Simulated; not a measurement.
Input file for the unnamed code:

Unnamed-code input:
```yaml
crystal:
  lattice:
    - [2.816969468, 0.0, 0.0]
    - [0.0, 2.816969468, 0.0]
    - [0.0, 0.0, 5.7379231168]
  atoms:
    - { symbol: Ga, position: [0.5, 0.5, 0.2834768178] }
    - { symbol: Ga, position: [0.5, 0.5, 0.7165231822] }
    - { symbol: Cu, position: [0.0, 0.0, 0.0] }
kpoints:
  mp_grid: { grid: [14, 14, 7] }
  band_path:
    path:
      - [[0.0, 0.0, 0.0], [0.0, 0.5, 0.0], [0.5, 0.5, 0.0], [0.0, 0.0, 0.0], [0.0, 0.0, 0.5], [0.0, 0.5, 0.5], [0.5, 0.5, 0.5], [0.0, 0.0, 0.5]]  # Γ-X-M-Γ-Z-R-A-Z
      - [[0.0, 0.5, 0.0], [0.0, 0.5, 0.5]]  # X-R
      - [[0.5, 0.5, 0.0], [0.5, 0.5, 0.5]]  # M-A
    npoints: 12
hamiltonian:
  xc: r2scan
  pseudopotentials: { paw: { folder: ./paw }, kind: paw }
scf:
  n_extra_bands: 8
  convergence: { dr2_threshold: 0.0000000001 }
  occupations: { method: gaussian, width: 0.1 }
checkpoint: { write: metal.run }
output:
  forces: true
  stress: true
  eigenvalues: true
  cutoff_correction: 700 eV
  dos:
    e_range: [-15.0, 12.0]
    de: 0.05
    nscf_kmesh: { grid: [22, 22, 11] }
    projected: { site_lists: { cell: [Cu, Ga] } }
```

Output (shortened):

```
Pseudopotentials: kind: paw
Pseudopotential: Ga, paw, valence charge 13
Pseudopotential: Cu, paw, valence charge 19
Functional definition: r2SCAN
Crystal: 3 atoms, lattice volume = 45.532 Å³
Basis set: ecut = 500 eV, 1181 PW (Γ), exchange–correlation on 96×96×180 points (64 copies of the dense FFT grid, shifted against one another)
Bands: 31, of which v1, the nominal top of the filled ones, is band 23 counted from 1 (22 counted from 0)
Symmetry: 16 space group operations
Space group: P4/mmm (ITA 123), of the structure as read, at distance tolerance 3.6e-5 Å
k-points: 144 of 1372
PAW frozen core: Ga, regenerated for the run's functional
PAW frozen core: Cu, regenerated for the run's functional
Initial density: superposition of atomic densities (chi_scale 0.1, normalization cell, long waves kept (reshape's long-wave potential 0.02 eV rms))
Initial wavefunctions: pseudopotential atomic-orbital guess
Eigensolver: davidson
Functional: x = r2scan, c = r2scan; τ floored in thin density (d = 2e-4 eV/Å³)
SCF iter   1: F=—  HF=-14213.619745 eV  |F-HF|=—  |Δ(HF+E_count)|=         —  Δρ=2.26e-1  dr2=1.76e1  dr2_τ=2.87e-2  ethr=3.10e-3  ⟨swp⟩=4.8  Hψ=16412  notcnv=0  defer=36
all-band conjugate gradients solve this SCF's bands
preconditioner: auto → Kerker (q_TF=auto, 2.723 Å⁻¹)
SCF iter   2: F=—  HF=-14213.898574 eV  |F-HF|=—  |Δ(HF+E_count)|=   2.79e-1  Δρ=1.52e-1  dr2=4.99e0  dr2_τ=1.57e-1  ethr=3.10e-3  ⟨swp⟩=4.0  Hψ=12286  notcnv=0  defer=370
SCF iter   3: F=—  HF=-14211.967124 eV  |F-HF|=—  |Δ(HF+E_count)|=    1.93e0  Δρ=3.03e-2  dr2=3.53e-1  dr2_τ=1.34e-2  ethr=3.10e-3  ⟨swp⟩=2.4  Hψ=9768  notcnv=0  defer=380
SCF iter   4: F=—  HF=-14211.960780 eV  |F-HF|=—  |Δ(HF+E_count)|=   6.34e-3  Δρ=1.54e-2  dr2=6.15e-2  dr2_τ=9.43e-4  ethr=7.84e-4  ⟨swp⟩=2.0  Hψ=7158  notcnv=0  defer=373
SCF iter   5: F=—  HF=-14212.041860 eV  |F-HF|=—  |Δ(HF+E_count)|=   8.11e-2  Δρ=1.88e-2  dr2=1.05e-1  dr2_τ=1.92e-4  ethr=1.37e-4  ⟨swp⟩=2.0  Hψ=6764  notcnv=0  defer=373
SCF iter   6: F=—  HF=-14212.031853 eV  |F-HF|=—  |Δ(HF+E_count)|=   1.00e-2  Δρ=6.93e-3  dr2=1.95e-2  dr2_τ=1.72e-4  ethr=1.37e-4  ⟨swp⟩=1.0  Hψ=5026  notcnv=0  defer=369
SCF iter   7: F=—  HF=-14212.029736 eV  |F-HF|=—  |Δ(HF+E_count)|=   2.12e-3  Δρ=4.22e-3  dr2=7.98e-3  dr2_τ=2.84e-5  ethr=4.33e-5  ⟨swp⟩=1.0  Hψ=4091  notcnv=0  defer=369
SCF iter   8: F=—  HF=-14212.028587 eV  |F-HF|=—  |Δ(HF+E_count)|=   1.15e-3  Δρ=8.91e-4  dr2=3.46e-4  dr2_τ=7.72e-6  ethr=1.77e-5  ⟨swp⟩=1.7  Hψ=4442  notcnv=0  defer=369
SCF iter  15: F=-14212.028558 eV  HF=-14212.028558 eV  |F-HF|=1.82e-12  |Δ(HF+E_count)|=  9.09e-12  Δρ=1.10e-7  dr2=3.81e-12  dr2_τ=3.66e-14  ethr=1.00e-12  ⟨swp⟩=3.0  Hψ=15651  notcnv=0
SCF 1 converged in 15 iterations: F = -14212.028558 eV  dr2 = 3.81e-12
NSCF: frozen V_eff on 111 k-points
NSCF: frozen V_eff on 468 k-points
SCF converged after 15 iterations
Free energy (F): -14212.028558 eV
Harris-Foulkes:  -14212.028558 eV  (|F-HF|=1.82e-12)
Internal energy: -14212.024435 eV  (E = F + TS)
E sigma→0 (E₀):  -14212.026496 eV
Entropy (-TS):   -0.004123 eV (-1.374 meV/atom)
Estimated correction to a cutoff of 700 eV: -0.002601 eV
Fermi energy:    12.482081 eV
--- Per-component energies (eV) ---
  E_band       = -496.249064
  E_kinetic    = 482.809544
  E_local      = -8067.127240  (includes V_loc(G=0)·N_el)
  E_nonlocal   = 710.853270
  E_hartree    = 4095.862694
  E_xc         = -178.189224
  E_vxc        = -208.074719  (∫ρ·V_xc dr)
  E_paw        = -5838.472010  (= ΣΔE_a)
  E_vpaw       = -1618.792542  (= ΣTr[D̂ρ^β])
  E_aug_tail   = 0.000493  (compensation charges beyond the density's cutoff)
  E_vtau       = 12.356869  (kinetic-family band-sum trace: ∫τ·v_τ [+ j·A + Jᵃ·Aᵃ] dr)
  E_ewald      = -5416.154725
  E_core_change = -1.607237  (= ΣΔE_core)
  E_smearing   = -0.004123  (= −TS)
  E_closure    = 0.000000  (closes the sum)
  Σ components = -14212.028558   (vs F -14212.028558, Δ=0.00e0)
  [band-id]    e_kinetic+e_local+e_nonlocal+2·e_hartree+e_vxc+e_vpaw+e_augmentation_tail+e_vtau = -496.248936   (vs E_band -496.249064, Δ=1.28e-4)
--- Forces (eV/Å), atoms counted from 1 ---
  atom   1  Ga     0.00000000     0.00000000    -0.00015796
  atom   2  Ga     0.00000000     0.00000000     0.00015796
  atom   3  Cu     0.00000000     0.00000000     0.00000000
  max |Σ_I F_I| component: 4.34e-19 eV/Å
--- Stress (GPa, compression-positive) ---
        0.000011       0.000000       0.000000
        0.000000       0.000011       0.000000
        0.000000       0.000000       0.002408
  P = ⅓ Tr σ = 0.0008 GPa (0.008 kbar)
  The stress holds the Pulay correction. Without it, at fixed plane waves, as pw.x and ABINIT print it: P = -0.0740 GPa
  The stress includes an estimate of the error left by incomplete SCF convergence (largest component  0.0000 GPa …
--- Band table (eV; the first three rows and the last of 144) ---
  k-point 0: bands = ["-104.9115", "-60.7635", "-60.7035", "-60.7035", "-3.2779", "-3.2513", "-3.1986", "-2.9502", "-2.9502", "-2.8965", "-2.8267", "-2.8066", "-2.7804", "-2.7804", "0.4146", "4.6476", "5.9842", "7.9966", "8.8818", "8.8818", "8.9767", "9.2259", "19.3148", "19.3989", "19.3989", "22.5128", "23.3749", "23.7789", "23.7789", "25.3436", "25.8283"]
  k-point 1: bands = ["-104.9115", "-60.7635", "-60.7035", "-60.7035", "-3.2671", "-3.2495", "-3.2005", "-2.9476", "-2.9476", "-2.9049", "-2.8261", "-2.8072", "-2.7831", "-2.7831", "0.5107", "3.9185", "6.7568", "7.9966", "8.8804", "8.8804", "9.1072", "9.2259", "17.9358", "19.5176", "19.5176", "23.2583", "23.2583", "23.4300", "23.8506", "25.5522", "25.5950"]
  k-point 2: bands = ["-104.9115", "-60.7635", "-60.7035", "-60.7035", "-3.2448", "-3.2409", "-3.2052", "-2.9413", "-2.9413", "-2.9259", "-2.8246", "-2.8086", "-2.7894", "-2.7894", "0.7971", "2.9177", "7.6559", "7.9967", "8.8771", "8.8771", "9.2259", "9.7025", "15.8255", "19.8626", "19.8626", "22.3112", "22.3112", "23.5890", "24.9946", "25.0305", "26.4849"]
  k-point 143: bands = ["-104.9090", "-60.7604", "-60.7200", "-60.7200", "-3.1597", "-3.1324", "-3.1029", "-3.1029", "-3.0485", "-2.9299", "-2.9299", "-2.6955", "-2.6912", "-2.6838", "6.7636", "7.7539", "7.7539", "8.8457", "9.5754", "10.3641", "11.0275", "11.0275", "12.9229", "12.9229", "13.6202", "15.4890", "16.2264", "18.3401", "21.0018", "21.0018", "22.7808"]
  band table: 31 of 31 bands, residual norms ≤ 1.0e-3 eV
```

Cost: about 70 core-seconds (a rough figure) on shared cores.

The first step of the workflow began from a Materials Project structure, measured or hypothetical; the Crystallography Open Database files this formula in space group No. 123, but the cells were not matched. Its standing as an ambient phase is unchecked. The r²SCAN relaxation kept the symmetry of its start; whether a distortion lowers the energy is not shown. No spin polarisation was allowed. Axis ratios of metals converge slowly with the k-mesh, so a and c are less sure than the volume. Spin–orbit coupling is left out wherever it is not named.

Potentials: the earlier of the program's two PAW sets. The files were generated under PBE; for other functionals the program regenerates the frozen cores, and for LDA and PBEsol the local potential too.

The unnamed code is a plane-wave DFT program.
